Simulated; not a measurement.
A starting guess for ZrIr₃:

```xyz
4
Lattice="-1.9757 1.9757 4.4008 1.9757 -1.9757 4.4008 1.9757 1.9757 -4.4008" Properties=species:S:1:pos:R:3 pbc="T T T"
Ir     0.0000     0.0000     4.4008
Ir     0.0000     1.9757     2.2004
Ir     1.9757     0.0000     2.2004
Zr     0.0000     0.0000     0.0000
```

Task: What pressure does PBEsol in a plane-wave PAW code find here?

Result: -23.8 GPa.

Task: Cell and atoms are relaxed under the start's symmetry. What changes?

Result: The volume shrinks by 10.7 % and the energy changes by -227 meV/atom; space group I4/mmm. Structure at the end of this first relaxation, on a 12 × 12 × 12 k-mesh:
```xyz
4
Lattice="-1.9690 1.9690 3.9569 1.9690 -1.9690 3.9569 1.9690 1.9690 -3.9569" Properties=species:S:1:pos:R:3 pbc="T T T"
Ir     0.0000     0.0000     3.9569
Ir     0.0000     1.9690     1.9785
Ir     1.9690     0.0000     1.9785
Zr     0.0000     0.0000     0.0000
```

A made-up cell: these elements were put on the sites of a structure type; neither database checked (COD, Materials Project) lists it. COD files the formula under space group No. 221. Its standing as an ambient phase is unchecked. The PBEsol relaxation kept the symmetry of its start; its stability against distortions is not shown here. The run is not spin-polarised. Scalar-relativistic: spin–orbit coupling is off unless named, which matters more the heavier the elements.

Potentials: the earlier of the program's two PAW sets. The files were generated under PBE; for other functionals the program regenerates the frozen cores, and for LDA and PBEsol the local potential too.
